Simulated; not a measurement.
Consider the following.

CdI₂ (CdI2 type)

```
CELL_PARAMETERS angstrom
      4.24228     0.00000     0.00000
     -2.12114     3.67393     0.00000
      0.00000     0.00000     6.82527
ATOMIC_POSITIONS crystal
  Cd 0.00000 0.00000 0.00000
  I  0.33333 0.66667 0.25350
  I  0.66667 0.33333 0.74650
```

In this cell atom 2 (I, nearest neighbour Cd at 2.999 Å; its periodic images, 4.2 Å or more away, move with it) is moved by s along Cartesian [111], unit vector (0.577, 0.577, 0.577); all other atoms and the cell stay fixed.

All values below come from PBE-D3(BJ) (plane waves to 420 eV, PAW, scalar-relativistic). k mesh 7×7×4 (Γ-centred), Fermi-Dirac smearing 0.05 eV. Energies are smeared free energies. CdI2 was relaxed with its symmetry unable to fall. Spin-orbit coupling is left out, though I is heavy. The PAW data are the program's earlier set. ΔE is measured from the undisplaced structure.

The scan covers s from -0.300 to 0.300 Å in 11 points.

Is the energy the same for displacements of ±0.300 Å, and if not, which side lies higher?

Not even: the negative side lies higher at ±0.300 Å. With its periodic images moving along, the atom's site symmetry in this cell is 3m..

What force acts on the atom along the line at s = -0.300 Å?

0.919 eV/Å.

What is the energy change at s = 0.300 Å?

78.1 meV/cell.

What is the force constant k = d²E/ds² of this move at s = 0?

2.17 eV/Å².

(For displaced atoms, the force is minus the slope of the energy, and its curvature is a force constant, which sets phonon frequencies.)
